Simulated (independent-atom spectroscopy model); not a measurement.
**Sc₂AlB₂Ir₅: electron backscattering and penetration**

Material: Sc₂AlB₂Ir₅, density 13.514 g/cm³ (from a DFT-relaxed cell). Monte Carlo simulation with 6000 electron tracks, free-atom Dirac elastic cross sections and the Joy-Luo stopping power; no straggling, secondaries or channelling.

Beam tilt 60° from the normal.

```
beam (keV)  backscatter coefficient  mean exit energy / beam energy  depth holding 99 % of tracks (nm)  median deposition depth (nm)  radius holding 90 % of exits (nm)
        10                     0.59                            0.80                                230                            57                                130
        15                     0.60                            0.82                                440                           110                                240
        20                     0.60                            0.82                                690                           170                                370
```

Run: 1.1 s of CPU time on 1 thread of Intel(R) Xeon(R) Processor @ 2.60GHz (shared host), peak memory 0.87 GiB.
